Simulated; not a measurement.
LaTl: what relativity and spin–orbit coupling change

```yaml
crystal:
  lattice:
    - [3.97238, 0.00000, 0.00000]
    - [0.00000, 3.97238, 0.00000]
    - [0.00000, 0.00000, 3.97238]
  atoms:
    - { symbol: La, position: [0.00000, 0.00000, 0.00000] }
    - { symbol: Tl, position: [0.50000, 0.50000, 0.50000] }
```

Atoms are numbered in the order listed.

The conventional cell has a = 3.972 Å, b = 3.972 Å, c = 3.972 Å, α = 90.00°, β = 90.00°, γ = 90.00°. Around La (atom 1) lie 8 Tl at 3.44 Å. Around Tl (atom 2) lie 8 La at 3.44 Å.

The cell is the one relaxed in the Materials Project (mp-11488), not relaxed further here; entries there can be hypothetical.

One fixed cell is solved with LDA by full-potential LAPW under different relativistic treatments. Pressure is positive in compression.

Numerical set-up: a Γ-centred 9×9×9 k mesh, Fermi–Dirac smearing of 0.08 eV, basis error target 1 meV/atom, no spin polarisation.

```
                                             setting  P (GPa)
                                 scalar-relativistic    -3.60
                                    non-relativistic        ?
                            with spin–orbit coupling        ?
scalar-relativistic, inner shells corrected to Dirac    -3.58
```

Problem. Fill in "P (GPa)" for the row "non-relativistic".

Solution. 0.39.

Problem. Give the missing entry: row "with spin–orbit coupling", column "P (GPa)".

Solution. -4.11.

Time and hardware: 4 timed runs behind this (inputs of 2 atoms) took 10 s to 2.1 min of wall time each, on one thread (processor not recorded). The program was a development build.
